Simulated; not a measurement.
LaFeAsO (space group P4/nmm)

```xyz
8
Lattice="3.9664 0.0000 0.0000 0.0000 3.9664 0.0000 0.0000 0.0000 8.4764" Properties=species:S:1:pos:R:3 pbc="T T T"
La     0.0000     1.9832     1.2451
La     1.9832     0.0000     7.2313
Fe     0.0000     0.0000     4.2382
Fe     1.9832     1.9832     4.2382
As     0.0000     1.9832     5.4162
As     1.9832     0.0000     3.0602
O      0.0000     0.0000     0.0000
O      1.9832     1.9832     0.0000
```

Equation-of-state scan: isotropic scaling of the cell above, V₀ being its volume. The atoms relax within the cell's symmetry.

Calculation: PBEsol (plane waves to 420 eV, PAW, scalar-relativistic). k mesh 10×10×5 (Γ-centred), Fermi-Dirac smearing 0.05 eV. E stands for the smeared free energy. Stress and pressure are positive under compression. With the shape held, the modulus is that of even scaling; a crystal free to change shape is softer. LaFeAsO is run without spin polarisation and with no Hubbard U, so the curve is that of the non-magnetic state; the real compound orders as a striped antiferromagnet at low temperature. LaFeAsO was relaxed with its symmetry unable to fall. The relaxation of LaFeAsO began in P2_1/c and ended in this group. The zero of ΔE is the relaxed starting cell. The last digit holds for this mesh only.

| V (Å³/atom) | ΔE (meV/atom) |
|---|---|
| 15.669 | withheld |
| 15.836 | 15.2 |
| 16.002 | 9.5 |
| 16.169 | 5.3 |
| 16.336 | 2.3 |
| 16.503 | 0.6 |
| 16.669 | 0.0 |
| 16.836 | 0.5 |
| 17.003 | 2.1 |
| 17.169 | 4.7 |
| 17.336 | 8.3 |
| 17.503 | 12.7 |
| 17.669 | 17.9 |

Task: Fit a third-order Birch-Murnaghan form (E₀, V₀, B₀, B₀′ free) to the given rows and predict ΔE at V = 15.669.

Result: Least squares on the 12 given rows: ΔE = E₀ + (9V₀B₀/16)·y²·[2 + (B₀′ − 4)y], y = (V₀/V)^(2/3) − 1, with V₀ = 16.670 Å³/atom, B₀ = 106.5 GPa (160.2 GPa = 1 eV/Å³; the term in eV is multiplied by 1000), B₀′ = 4.39, E₀ = 0.00 meV/atom; root-mean-square residual 0.03 meV/atom. At 15.669 the fit gives 22.3 meV/atom; the calculation gives 22.3 meV/atom, the same to the digits shown. For the pressure the fit gives 7.6 GPa against the computed 7.6 GPa.

(Under strain, the slope of the energy per volume gives the stress and its curvature an elastic modulus.)
